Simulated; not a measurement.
Unnamed-code input:

Unnamed-code input:
```yaml
crystal:
  lattice:
    - [5.9397419663, 0.0, 0.0]
    - [0.0, 12.2622843015, 0.0]
    - [-2.4523309359, 0.0, 8.5744237505]
  atoms:
    - { symbol: Y, position: [0.7592217548, 0.5623567249, 0.0831640862] }
    - { symbol: Y, position: [0.2407782452, 0.4376432751, 0.9168359138] }
    - { symbol: Y, position: [0.2407782452, 0.0623567249, 0.4168359138] }
    - { symbol: Y, position: [0.7592217548, 0.9376432751, 0.5831640862] }
    - { symbol: Y, position: [0.6388774966, 0.2440557623, 0.160315132] }
    - { symbol: Y, position: [0.3611225034, 0.7559442377, 0.839684868] }
    - { symbol: Y, position: [0.3611225034, 0.7440557623, 0.339684868] }
    - { symbol: Y, position: [0.6388774966, 0.2559442377, 0.660315132] }
    - { symbol: Se, position: [0.953557297, 0.8410505848, 0.9798092502] }
    - { symbol: Se, position: [0.046442703, 0.1589494152, 0.0201907498] }
    - { symbol: Se, position: [0.046442703, 0.3410505848, 0.5201907498] }
    - { symbol: Se, position: [0.953557297, 0.6589494152, 0.4798092502] }
    - { symbol: Se, position: [0.635146195, 0.9871588107, 0.1810866728] }
    - { symbol: Se, position: [0.364853805, 0.0128411893, 0.8189133272] }
    - { symbol: Se, position: [0.364853805, 0.4871588107, 0.3189133272] }
    - { symbol: Se, position: [0.635146195, 0.5128411893, 0.6810866728] }
    - { symbol: O, position: [0.0230050929, 0.179891966, 0.204578216] }
    - { symbol: O, position: [0.9769949071, 0.820108034, 0.795421784] }
    - { symbol: O, position: [0.9769949071, 0.679891966, 0.295421784] }
    - { symbol: O, position: [0.0230050929, 0.320108034, 0.704578216] }
    - { symbol: O, position: [0.8667094969, 0.9844792907, 0.3549702169] }
    - { symbol: O, position: [0.1332905031, 0.0155207093, 0.6450297831] }
    - { symbol: O, position: [0.1332905031, 0.4844792907, 0.1450297831] }
    - { symbol: O, position: [0.8667094969, 0.5155207093, 0.8549702169] }
    - { symbol: O, position: [0.7892087957, 0.2755779624, 0.4275145623] }
    - { symbol: O, position: [0.2107912043, 0.7244220376, 0.5724854377] }
    - { symbol: O, position: [0.2107912043, 0.7755779624, 0.0724854377] }
    - { symbol: O, position: [0.7892087957, 0.2244220376, 0.9275145623] }
    - { symbol: O, position: [0.7491014432, 0.753541223, 0.4898981482] }
    - { symbol: O, position: [0.2508985568, 0.246458777, 0.5101018518] }
    - { symbol: O, position: [0.2508985568, 0.253541223, 0.0101018518] }
    - { symbol: O, position: [0.7491014432, 0.746458777, 0.9898981482] }
    - { symbol: O, position: [0.5945333839, 0.4052237323, 0.0823541425] }
    - { symbol: O, position: [0.4054666161, 0.5947762677, 0.9176458575] }
    - { symbol: O, position: [0.4054666161, 0.9052237323, 0.4176458575] }
    - { symbol: O, position: [0.5945333839, 0.0947762677, 0.5823541425] }
    - { symbol: O, position: [0.5500323467, 0.590365106, 0.2752005725] }
    - { symbol: O, position: [0.4499676533, 0.409634894, 0.7247994275] }
    - { symbol: O, position: [0.4499676533, 0.090365106, 0.2247994275] }
    - { symbol: O, position: [0.5500323467, 0.909634894, 0.7752005725] }
kpoints:
  mp_grid: { grid: [5, 3, 4] }
hamiltonian:
  xc: r2scan
  pseudopotentials: { kind: paw }
scf:
  occupations: { method: gaussian, width: 0.01 }
relax:
  f_tol: 0.01
  max_steps: 60
  cell: { stress_tol: 0.015 }
output: { eigenvalues: true }
```

Output (shortened):

```
Relaxation: its limit of steps is 60 (relax.max_steps)
Pseudopotentials: kind: paw
Pseudopotential: Y, paw, valence charge 11
Pseudopotential: Se, paw, valence charge 16
Pseudopotential: O, paw, valence charge 6
Functional definition: r2SCAN
Crystal: 40 atoms, lattice volume = 624.516 Å³
Basis set: ecut = 500 eV, 15835 PW (Γ), exchange–correlation on 180×360×288 points (64 copies of the dense FFT grid, shifted against one another)
Bands: 220, of which v1, the nominal top of the filled ones, is band 180 counted from 1 (179 counted from 0)
Symmetry: 4 space group operations
Space group: P21/c (ITA 14), of the structure as read, at distance tolerance 8.5e-5 Å
k-points: 22 of 60
PAW frozen core: Y, regenerated for the run's functional
PAW frozen core: Se, regenerated for the run's functional
PAW frozen core: O, regenerated for the run's functional
Initial wavefunctions: pseudopotential atomic-orbital guess
Eigensolver: davidson
Functional: x = r2scan, c = r2scan; τ floored in thin density (d = 2e-4 eV/Å³)
all-band conjugate gradients solve this SCF's bands
SCF 1 converged in 10 iterations: F = -88377.460123 eV  dr2 = 1.20e-8
relax step   1: F+E_penalty+E_count = -88377.46012272 eV  Δ(F+E_penalty+E_count) = +0.000e0 eV  max|allowed force component| = 5.989e-3 eV/Å  Δτ_max = 0.0000 Å  P = -0.008 GPa  Ω = 624.516 Å³  (10 SCF iters, dr2 threshold 1.00e-7 eV, accepted)
density extrapolation: transplant  |δρ|_rms = 5.727e-2 e/Å³  SAD shift = 6.707e-3 e/Å³
Crystal: 40 atoms, lattice volume = 624.426 Å³
Basis set: ecut = 500 eV, 15827 PW (Γ), exchange–correlation on 180×360×288 points (64 copies of the dense FFT grid, shifted against one another)
Initial density: handed on by an earlier stage of this run
Initial wavefunctions: those handed on with the density
SCF 2 converged in 8 iterations: F = -88377.460183 eV  dr2 = 7.38e-10
relax step   2: F+E_penalty+E_count = -88377.46018277 eV  Δ(F+E_penalty+E_count) = -6.006e-5 eV  max|allowed force component| = 1.063e-2 eV/Å  Δτ_max = 0.0019 Å  P = -0.001 GPa  Ω = 624.426 Å³  energy of the carried Pulay correction = +3.672e-5 eV  (8 SCF …
density extrapolation: transplant  |δρ|_rms = 5.727e-2 e/Å³  SAD shift = 4.467e-3 e/Å³
Crystal: 40 atoms, lattice volume = 624.448 Å³
Basis set: ecut = 500 eV, 15831 PW (Γ), exchange–correlation on 180×360×288 points (64 copies of the dense FFT grid, shifted against one another)
SCF 3 converged in 6 iterations: F = -88377.460211 eV  dr2 = 2.07e-9
relax step   3: F+E_penalty+E_count = -88377.46021054 eV  Δ(F+E_penalty+E_count) = -2.777e-5 eV  max|allowed force component| = 3.039e-3 eV/Å  Δτ_max = 0.0016 Å  P = -0.001 GPa  Ω = 624.448 Å³  energy of the carried Pulay correction = +2.766e-5 eV  (6 SCF …
Crystal: 40 atoms, lattice volume = 624.448 Å³
Initial wavefunctions: pseudopotential atomic-orbital guess (no wavefunctions were taken with the density)
SCF 4 converged in 5 iterations: F = -88377.460180 eV  dr2 = 1.40e-11
relax step   4: F+E_penalty+E_count = -88377.46017973 eV  Δ(F+E_penalty+E_count) = +3.081e-5 eV  max|allowed force component| = 3.043e-3 eV/Å  Δτ_max = 0.0000 Å  P = -0.001 GPa  Ω = 624.448 Å³  stress off target by 6.84e-3 GPa  SCF on the basis re-selected at …
SCF converged after 5 iterations
Stability not checked: this state was not tested for a lower state beside it, because too few of the mixer's solves of this state at the end of the SCF gave a …
Free energy (F): -88377.460180 eV
Harris-Foulkes:  -88377.460180 eV  (|F-HF|=0.00e0)
Internal energy: -88377.460180 eV  (E = F + TS)
E sigma→0 (E₀):  -88377.460180 eV
Fermi energy:    9.123473 eV
--- Per-component energies (eV) ---
  E_band       = -4777.755032
  E_kinetic    = 7618.279837
  E_local      = -36199.938988  (includes V_loc(G=0)·N_el)
  E_nonlocal   = -3179.765259
  E_hartree    = 15767.692249
  E_xc         = -3896.246531
  E_vxc        = -5176.340135  (∫ρ·V_xc dr)
  E_paw        = -42004.689700  (= ΣΔE_a)
  E_vpaw       = 315.486406  (= ΣTr[D̂ρ^β])
  E_aug_tail   = 0.022446  (compensation charges beyond the density's cutoff)
  E_vtau       = 309.116113  (kinetic-family band-sum trace: ∫τ·v_τ [+ j·A + Jᵃ·Aᵃ] dr)
  E_ewald      = -26466.697863
  E_core_change = -16.116372  (= ΣΔE_core)
  E_smearing   =  0.000000  (= −TS)
  E_closure    = 0.000000  (closes the sum)
  Σ components = -88377.460180   (vs F -88377.460180, Δ=0.00e0)
--- Forces (eV/Å), atoms counted from 1 ---
  atom   1  Y     -0.00151314     0.00221249     0.00003024
  atom   2  Y      0.00151314    -0.00221249    -0.00003024
  atom   3  Y      0.00151314     0.00221249    -0.00003024
  atom   4  Y     -0.00151314    -0.00221249     0.00003024
  atom   5  Y     -0.00042205     0.00273981     0.00193542
  atom   6  Y      0.00042205    -0.00273981    -0.00193542
  atom   7  Y      0.00042205     0.00273981    -0.00193542
  atom   8  Y     -0.00042205    -0.00273981     0.00193542
  atom   9  Se    -0.00206488     0.00031355     0.00125968
  atom  10  Se     0.00206488    -0.00031355    -0.00125968
  atom  11  Se     0.00206488     0.00031355    -0.00125968
  atom  12  Se    -0.00206488    -0.00031355     0.00125968
  atom  13  Se    -0.00136515     0.00223698     0.00277314
  atom  14  Se     0.00136515    -0.00223698    -0.00277314
  atom  15  Se     0.00136515     0.00223698    -0.00277314
  atom  16  Se    -0.00136515    -0.00223698     0.00277314
  atom  17  O     -0.00149438    -0.00020176     0.00213455
  atom  18  O      0.00149438     0.00020176    -0.00213455
  atom  19  O      0.00149438    -0.00020176    -0.00213455
  atom  20  O     -0.00149438     0.00020176     0.00213455
  atom  21  O     -0.00167257    -0.00053220    -0.00184824
  atom  22  O      0.00167257     0.00053220     0.00184824
  atom  23  O      0.00167257    -0.00053220     0.00184824
  atom  24  O     -0.00167257     0.00053220    -0.00184824
  atom  25  O     -0.00106478     0.00066048    -0.00185447
  atom  26  O      0.00106478    -0.00066048     0.00185447
  atom  27  O      0.00106478     0.00066048     0.00185447
  atom  28  O     -0.00106478    -0.00066048    -0.00185447
  atom  29  O      0.00020671     0.00038188     0.00051413
  atom  30  O     -0.00020671    -0.00038188    -0.00051413
  atom  31  O     -0.00020671     0.00038188    -0.00051413
  atom  32  O      0.00020671    -0.00038188     0.00051413
  atom  33  O     -0.00055313    -0.00094903    -0.00004631
  atom  34  O      0.00055313     0.00094903     0.00004631
  atom  35  O      0.00055313    -0.00094903     0.00004631
  atom  36  O     -0.00055313     0.00094903    -0.00004631
  atom  37  O     -0.00281845    -0.00304303     0.00090173
  atom  38  O      0.00281845     0.00304303    -0.00090173
  atom  39  O      0.00281845    -0.00304303    -0.00090173
  atom  40  O     -0.00281845     0.00304303     0.00090173
  max |Σ_I F_I| component: 6.51e-19 eV/Å
--- Stress (GPa, compression-positive) ---
       -0.005651       0.000000      -0.003638
        0.000000      -0.002135       0.000000
       -0.003638       0.000000       0.004259
  P = ⅓ Tr σ = -0.0012 GPa (-0.012 kbar)
  The stress holds the Pulay correction. Without it, at fixed plane waves, as pw.x and ABINIT print it: P = -0.0704 GPa
  The stress includes an estimate of the error left by incomplete SCF convergence (largest component  0.0000 GPa …
--- Band table (eV; the first three rows and the last of 22) ---
  k-point 0: bands = ["-44.0260", "-44.0260", "-44.0260", "-44.0260", "-44.0210", "-44.0210", "-44.0210", "-44.0210", "-43.8841", "-43.8841", "-43.8841", "-43.8841", "-43.8817", "-43.8817", "-43.8817", "-43.8817", "-43.8179", "-43.8179", "-43.8178", …
  k-point 1: bands = ["-44.0260", "-44.0260", "-44.0260", "-44.0260", "-44.0210", "-44.0210", "-44.0210", "-44.0210", "-43.8841", "-43.8841", "-43.8841", "-43.8841", "-43.8817", "-43.8817", "-43.8817", "-43.8817", "-43.8179", "-43.8179", "-43.8178", …
  k-point 2: bands = ["-44.0260", "-44.0260", "-44.0260", "-44.0260", "-44.0210", "-44.0210", "-44.0210", "-44.0210", "-43.8841", "-43.8841", "-43.8841", "-43.8841", "-43.8817", "-43.8817", "-43.8817", "-43.8817", "-43.8179", "-43.8179", "-43.8178", …
  k-point 21: bands = ["-44.0260", "-44.0260", "-44.0260", "-44.0260", "-44.0210", "-44.0210", "-44.0210", "-44.0210", "-43.8841", "-43.8841", "-43.8841", "-43.8841", "-43.8817", "-43.8817", "-43.8817", "-43.8817", "-43.8179", "-43.8179", "-43.8178", …
  band table: 220 of 220 bands, residual norms ≤ 1.0e-3 eV
--- Relaxed structure (3 steps of the walk, 3 accepted, 1 SCFs on fresh bases) ---
  F+E_penalty+E_count = -88377.46017973 eV   max|allowed force component| = 3.043e-3 eV/Å   (the final SCF, on the basis selected at the relaxed cell)
to start a new deck from the relaxed geometry:
  cell:  # Å, volume = 624.4484 Å³
    - [5.9390101973791865, 0.0, 0.0006413025452494317]
    - [0.0, 12.26096801067274, 0.0]
    - [-2.45110304765518, 0.0, 8.575201312765298]
  atoms:
    - { symbol: Y, position: [0.7592234062022016, 0.5623972945759217, 0.0830567358677577] }
    - { symbol: Y, position: [0.24077659379779853, 0.43760270542407853, 0.9169432641322421] }
    - { symbol: Y, position: [0.24077659379779862, 0.062397294575921615, 0.41694326413224225] }
    - { symbol: Y, position: [0.7592234062022014, 0.9376027054240785, 0.5830567358677577] }
    - { symbol: Y, position: [0.6390172766598263, 0.24410227483192806, 0.16047881736765632] }
    - { symbol: Y, position: [0.3609827233401738, 0.755897725168072, 0.8395211826323437] }
    - { symbol: Y, position: [0.3609827233401738, 0.7441022748319283, 0.33952118263234365] }
    - { symbol: Y, position: [0.6390172766598263, 0.2558977251680721, 0.6604788173676563] }
    - { symbol: Se, position: [0.9534048256180294, 0.8410833986538697, 0.9796545955426609] }
    - { symbol: Se, position: [0.04659517438197058, 0.15891660134613028, 0.02034540445733918] }
    - { symbol: Se, position: [0.04659517438197053, 0.34108339865386983, 0.5203454044573391] }
    - { symbol: Se, position: [0.9534048256180292, 0.6589166013461306, 0.4796545955426607] }
    - { symbol: Se, position: [0.6352015841793676, 0.9871810217813786, 0.18109282119185735] }
    - { symbol: Se, position: [0.3647984158206325, 0.01281897821862162, 0.8189071788081426] }
    - { symbol: Se, position: [0.36479841582063255, 0.4871810217813785, 0.3189071788081426] }
    - { symbol: Se, position: [0.6352015841793675, 0.5128189782186217, 0.6810928211918573] }
    - { symbol: O, position: [0.023140176534960526, 0.18000058421242937, 0.20470141672422484] }
    - { symbol: O, position: [0.9768598234650395, 0.8199994157875707, 0.7952985832757752] }
    - { symbol: O, position: [0.9768598234650396, 0.6800005842124296, 0.29529858327577513] }
    - { symbol: O, position: [0.023140176534960533, 0.31999941578757074, 0.7047014167242248] }
    - { symbol: O, position: [0.8667586473669311, 0.9844671856615044, 0.3549119519995742] }
    - { symbol: O, position: [0.13324135263306894, 0.015532814338496006, 0.6450880480004257] }
    - { symbol: O, position: [0.133241352633069, 0.4844671856615041, 0.14508804800042574] }
    - { symbol: O, position: [0.8667586473669309, 0.5155328143384962, 0.854911951999574] }
    - { symbol: O, position: [0.7894525440697182, 0.27554524706289835, 0.427639974820553] }
    - { symbol: O, position: [0.21054745593028185, 0.7244547529371019, 0.5723600251794471] }
    - { symbol: O, position: [0.21054745593028187, 0.7755452470628985, 0.07236002517944704] }
    - { symbol: O, position: [0.7894525440697182, 0.22445475293710174, 0.9276399748205527] }
    - { symbol: O, position: [0.7488821537033098, 0.7534842050214827, 0.489789867274265] }
    - { symbol: O, position: [0.2511178462966903, 0.2465157949785175, 0.5102101327257348] }
    - { symbol: O, position: [0.2511178462966904, 0.25348420502148256, 0.010210132725734814] }
    - { symbol: O, position: [0.7488821537033099, 0.7465157949785176, 0.9897898672742653] }
    - { symbol: O, position: [0.5945809717964433, 0.40522364110305836, 0.08228760301364836] }
    - { symbol: O, position: [0.4054190282035567, 0.5947763588969418, 0.9177123969863515] }
    - { symbol: O, position: [0.4054190282035568, 0.9052236411030586, 0.4177123969863516] }
    - { symbol: O, position: [0.5945809717964433, 0.09477635889694162, 0.5822876030136485] }
    - { symbol: O, position: [0.5500984724061361, 0.5903351560181571, 0.2751654579251558] }
    - { symbol: O, position: [0.44990152759386404, 0.4096648439818431, 0.7248345420748442] }
    - { symbol: O, position: [0.44990152759386404, 0.09033515601815707, 0.22483454207484418] }
    - { symbol: O, position: [0.550098472406136, 0.9096648439818431, 0.7751654579251558] }
```

Cost: about 40 core-minutes (a rough figure) on shared cores.

Space group P2_1/c. The workflow started from a Materials Project entry (that database holds measured and hypothetical structures alike); the Crystallography Open Database copy checked does not list it. Its standing as an ambient phase is unchecked. The cell was relaxed with r²SCAN under the symmetry of its start; its stability against distortions is not shown here. The run is not spin-polarised. Scalar-relativistic: spin–orbit coupling is off unless named, which matters more the heavier the elements.

Potentials: the later of the program's two PAW sets.

The unnamed code is a plane-wave DFT program.
